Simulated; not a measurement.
## Trial structures of ZnGa2Se4

ZnGa2Se4 was placed in 8 structures, taken from a database of computed structures, borrowed from other compounds or built from prototypes, and relaxed with PBEsol and then r2SCAN+rVV10, symmetry kept. Energies are static, from a final single point; gaps are the least over its mesh and special points. Computed values for non-magnetic cells; some structures come from databases, others from prototypes and may be hypothetical.

```tsv
start	ends in	volume (Å³/atom)	energy, r2SCAN+rVV10 (meV/atom)	gap, r2SCAN+rVV10 (eV)	shaken (PBEsol)
database cell I-4 (7 atoms)	I-4	23.71	0	2.06	returns (7 atoms)
MgIn2Se4 type (No. 166)	R-3m	23.40	90	0.68	returns (7 atoms)
CaY2Te4 type (No. 10)	P2/m	20.87	270	metal	falls 92 meV
SrAl2Te4 type (No. 97)	I422	22.79	355	metal	falls 194 meV
NaMn2O4 type (No. 2)	P2/m	20.88	270	metal	falls 176 meV
ScTi2Ga4 type (No. 139)	I4/mmm	21.58	739	metal	falls 156 meV
CdIn2Se4 type (No. 111)	P-42m	23.57	7	1.72	returns (7 atoms)
SrAs2S4 type (No. 1)	I-4	23.71	0	2.06	returns (7 atoms)
```
Energies count from the lowest cell; the last column tells what a randomly displaced small cell does when relaxed without symmetry, which tests only the distortions that fit it.

The two lowest cells, from database cell I-4 (7 atoms) and CdIn2Se4 type (No. 111), differ by 7 meV an atom, too little for a functional to decide. Other structures, not tried here, could lie lower.

The start from SrAs2S4 type (No. 1) relaxes into the same structure as database cell I-4 (7 atoms). The start from CaY2Te4 type (No. 10) relaxes into the same structure as NaMn2O4 type (No. 2). The falls are PBEsol's, in meV an atom on the shaken cell's own mesh; a cell that falls isn't a minimum, and its place in the table may change once it distorts.

The cells in order of energy (the first three):
- database cell I-4 (7 atoms): I-4, 23.71 Å³ an atom. Zn is surrounded by 4 Se at 2.45 Å; Ga is surrounded by 4 Se at 2.42 Å; Ga is surrounded by 4 Se at 2.41 Å; Se is surrounded by 2 Ga at 2.41–2.42 Å and 1 Zn at 2.45 Å.
- CdIn2Se4 type (No. 111): P-42m, 23.57 Å³ an atom. Zn is surrounded by 4 Se at 2.44 Å; Ga is surrounded by 4 Se at 2.42 Å; Se is surrounded by 2 Ga at 2.42 Å and 1 Zn at 2.44 Å.
- MgIn2Se4 type (No. 166): R-3m, 23.40 Å³ an atom. Around Zn lie 6 Se at 2.59 Å; around Ga lie 4 Se at 2.32–2.48 Å; around Se lie 3 Ga at 2.48 Å; around Se lie 1 Ga at 2.32 Å and 3 Zn at 2.59 Å.

The lowest symmetric cell:
```xyz
7
Lattice="-2.7619 2.7619 5.4387 2.7619 -2.7619 5.4387 2.7619 2.7619 -5.4387" Properties=species:S:1:pos:R:3 pbc="T T T"
Zn    0.0000    0.0000    5.4387
Ga    2.7619    0.0000    2.7194
Ga    0.0000    0.0000    0.0000
Se   -1.3260    1.4702    3.9896
Se    1.4702    1.3260    6.8878
Se    4.0879    1.2917   -1.4491
Se    1.2917    1.4359    1.4491
```

Spin-orbit coupling is left out.

Wall time of the runs with 7 atoms in the input: r2SCAN+rVV10 single point (8 runs), 17 to 60 s each; PBEsol relaxation (16 runs), 16 s to 11 min each; r2SCAN+rVV10 relaxation (8 runs), 43 s to 5.9 min each. They ran on 4 threads of various AMD EPYC, Arm Neoverse and Intel Xeon processors. Launch command: `dft run input.yaml --threads 4 --pin off --max-ram 4608MiB --backend cpu --events-out ev --progress --plain --runs-dir out`. Each time covers all that its run computed. The hosts were shared, so the times are rough. The program was a development build.
